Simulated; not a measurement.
Relaxed ZrSiO₄ (zircon type, space group I4_1/amd):

```
ZrSiO4
1.0
   -3.33879     3.33879     3.01197
    3.33879    -3.33879     3.01197
    3.33879     3.33879    -3.01197
O Si Zr
8 2 2
Direct
  0.13587   0.31965   0.81621
  0.61413   0.93035   0.68379
  0.24656   0.93035   0.31621
  0.50344   0.31965   0.18379
  0.68035   0.86413   0.18379
  0.06965   0.75344   0.68379
  0.06965   0.38587   0.31621
  0.68035   0.49656   0.81621
  0.50000   0.50000   0.00000
  0.25000   0.75000   0.50000
  0.75000   0.25000   0.50000
  0.00000   0.00000   0.00000
```

The atoms are displaced by Q × the pattern below (from a DFPT mode at Γ, largest move 1; Q in Å), at fixed cell.

```tsv
atom	x	y	z
O1	1.000	0.000	0.000
O2	1.000	0.000	0.000
O3	-1.000	0.000	0.000
O4	-1.000	0.000	0.000
O5	0.000	1.000	0.000
O6	0.000	-1.000	0.000
O7	0.000	1.000	0.000
O8	0.000	-1.000	0.000
```

Atoms not listed stay in place.

Method: PBE (plane waves to 420 eV, PAW, scalar-relativistic). k mesh 6×6×6 (Γ-centred), Fermi-Dirac smearing 0.05 eV. E stands for the smeared free energy. The PAW data are the program's earlier set. ZrSiO4 is run without spin polarisation. ZrSiO4 was relaxed with its symmetry unable to fall. The zero of ΔE is the undisplaced structure.

```tsv
Q (Å)	ΔE (meV/cell)
-0.2800	withheld
-0.2333	329
-0.1867	192
-0.1400	100
-0.0933	42
-0.0467	10
0.0000	0
0.0467	10
0.0933	42
0.1400	100
0.1867	192
0.2333	329
0.2800	withheld
```

Q: Fit an even polynomial form (powers 2, 4) to the given rows and predict ΔE at Q = 0.2800.

A: Least squares on the 11 given rows: ΔE = (4567)·Q² + (27130)·Q⁴, in meV/cell with Q in Å; root-mean-square residual 0.1 meV/cell. At 0.2800 the fit gives 525 meV/cell; the calculation gives 524 meV/cell, so the extrapolation is off by 1 (+0.2 %). The quadratic term alone would give 358 meV/cell.

(A displaced cell: forces are minus the slopes of the energy, force constants its curvatures, and phonons follow from these.)
